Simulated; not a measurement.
Relaxed-ion elastic tensor of Si in space group Ia-3 (No. 206; Si on 16c) in GPa (Voigt order), PBEsol in a plane-wave PAW code; density 2.59 g/cm³, 17.99 Å³ per atom.

```
 171  49.6  49.6   0.0   0.0   0.0
49.6   171  49.6   0.0   0.0   0.0
49.6  49.6   171   0.0   0.0   0.0
 0.0   0.0   0.0  60.6   0.0   0.0
 0.0   0.0   0.0   0.0  60.6   0.0
 0.0   0.0   0.0   0.0   0.0  60.6
```

Problem. Is the crystal mechanically stable?

Solution. Yes: the smallest eigenvalue of C is 60.6 GPa.

Problem. Work out the Voigt, Reuss and Hill averages.

Solution. K_V = 90.2, K_R = 90.2, K_H = 90.2; G_V = 60.7, G_R = 60.7, G_H = 60.7 GPa.

Problem. Give Young's modulus, Poisson's ratio, Pugh's ratio and the universal anisotropy index.

Solution. E = 9KG/(3K + G) = 149 GPa; ν = 0.23; K/G = 1.49 (brittle by the Pugh limit of 1.75); A_U = 5G_V/G_R + K_V/K_R − 6 = 0.00.

Problem. Estimate the sound speeds and the Debye temperature.

Solution. v_l = √((K + 4G/3)/ρ) = 8120 m/s, v_t = √(G/ρ) = 4840 m/s, mean 5360 m/s; Θ = (h/k)(3n/4πV)^(1/3) v_m = 609 K.

Problem. Give the Zener ratio and Young's modulus along [100], [110] and [111].

Solution. A = 2C44/(C11 − C12) = 1.00; 1/E = S11 − 2(S11 − S12 − S44/2)Γ with Γ = 0, 1/4, 1/3 gives 149, 149, 149 GPa.

Problem. Solve the Christoffel equation for the three sound speeds along [100], [110], [111].

Solution. Eigenvalues of C_ijkl n_j n_l equal ρv². In km/s, slowest first: [100] 4.84, 4.84, 8.13; [110] 4.84, 4.84, 8.12; [111] 4.84, 4.84, 8.12.

The workflow started from an entry of the Crystallography Open Database (COD), which files this formula under 3 space groups. It is not the phase usual at ambient conditions (space group No. 227). The cell was relaxed with PBEsol under the symmetry of its start; whether a distortion lowers the energy is not shown. As this level gives no gap, shear constants depend on the k-mesh and smearing (Fermi–Dirac, 0.1 eV here).

Potentials: the earlier of the program's two PAW sets. The files were generated under PBE; for other functionals the program regenerates the frozen cores, and for LDA and PBEsol the local potential too.
